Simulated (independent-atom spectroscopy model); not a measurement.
Peak areas are calculated for a homogeneous solid (computed cross sections, dipole angular factors, TPP-2M paths, tabulated binding energies of the elements, no chemical shifts). The TPP-2M gap parameter is set to 0, which shortens the paths if the solid is an insulator. Listed are full shells bound by more than 14 eV, with kinetic energy above 150 eV and area above 1 % of the strongest (a doublet is listed only if both partners pass the cuts on binding and kinetic energy, and then whole if its stronger partner passes 1 %); Auger lines and the 2s levels of N, O and F are left out, and shallow levels are bands in real solids. Conditions: photon energy 1486.7 eV, 90° between source and analyser; density 5 g/cm³.

Problem. Every element of the compound shows at least one peak. Which elements are present, and in what ratio?

| binding energy (eV) | relative intensity |
| --- | --- |
| 24.1 | 5.1 |
| 30.3 | 2.5 |
| 43.2 | 18.2 |
| 46.3 | 9.4 |
| 52.0 | 2.8 |
| 72.6 | 39.5 |
| 75.0 | 9.3 |
| 117.8 | 66.1 |
| 182.4 | 60.3 |
| 191.2 | 41.5 |
| 280.0 | 100.0 |
| 284.2 | 69.1 |
| 339.7 | 33.1 |
| 388.7 | 13.9 |
| 461.5 | 89.9 |
| 480.5 | 11.8 |
| 483.3 | 44.6 |
| 586.1 | 33.5 |

In this model the signal per atom, relative to the largest, is 1.00 for the peak at 182.4, 0.829 for the peak at 280.0, 0.110 for the peak at 117.8.

Solution. YbAl₁₀Ru₂. Assignments: 24.1 Yb 5p3/2, 30.3 Yb 5p1/2, 43.2 Ru 4p3/2, 46.3 Ru 4p1/2, 52.0 Yb 5s, 72.6 Al 2p, 75.0 Ru 4s, 117.8 Al 2s, 182.4 Yb 4d5/2, 191.2 Yb 4d3/2, 280.0 Ru 3d5/2, 284.2 Ru 3d3/2, 339.7 Yb 4p3/2, 388.7 Yb 4p1/2, 461.5 Ru 3p3/2, 480.5 Yb 4s, 483.3 Ru 3p1/2, 586.1 Ru 3s. Intensity over signal per atom gives Yb 60.3/1.00 ≈ 60, Ru 100.0/0.829 ≈ 120, Al 66.1/0.110 ≈ 600, in the ratio 1 : 2 : 10.
